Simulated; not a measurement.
Relaxed-ion elastic tensor of Ga (diamond, Fd-3m) in GPa (Voigt order), DFT-PBEsol with PAW potentials; density 4.85 g/cm³, 23.87 Å³ per atom.

```
 29.7   50.4   50.4    0.0    0.0    0.0
 50.4   29.7   50.4    0.0    0.0    0.0
 50.4   50.4   29.7    0.0    0.0    0.0
  0.0    0.0    0.0  -25.0    0.0    0.0
  0.0    0.0    0.0    0.0  -25.0    0.0
  0.0    0.0    0.0    0.0    0.0  -25.0
```

Is the crystal mechanically stable?

No: the smallest eigenvalue of C is -25.0 GPa.

The start of the workflow was typed in or built on a structure type; neither database checked (COD, Materials Project) lists it. It is not the phase usual at ambient conditions (space group No. 64). Symmetry was held in the PBEsol relaxation. At this level the phase is mechanically unstable. The volume moved by -22 % from the start of the relaxation. As this level gives no gap, shear constants depend on the k-mesh and smearing (Fermi–Dirac, 0.1 eV here).

Potentials: the earlier of the program's two PAW sets. The files were generated under PBE; for other functionals the program regenerates the frozen cores, and for LDA and PBEsol the local potential too.
